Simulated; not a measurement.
Q: Each is relaxed and computed with r²SCAN (plane waves, PAW). Which is the only one with a gap?
A. WC, zinc blende
B. LaN, zinc blende
C. LaB2, MoSi2 or CaC2 type
D. LaB6, Pm-3m (La on 1a, B on 6f)

A: B, LaN, zinc blende. LaN: gap 1.51 eV (indirect); WC: metal; LaB2: metal; LaB6: metal. Typed or built starts, not in the databases checked: LaN, zinc blende; WC, zinc blende; LaB2, MoSi2 or CaC2 type. Not the usual ambient phase: WC, zinc blende (usually hexagonal); LaN, zinc blende (usually rock salt). All cells were relaxed under the symmetry of their starts (and spin orders); stability against distortions was not tested throughout. Rows with no word on spin ran without spin polarisation. Scalar-relativistic: spin–orbit coupling is off unless named, which matters more the heavier the elements.

Potentials: the earlier of the program's two PAW sets.
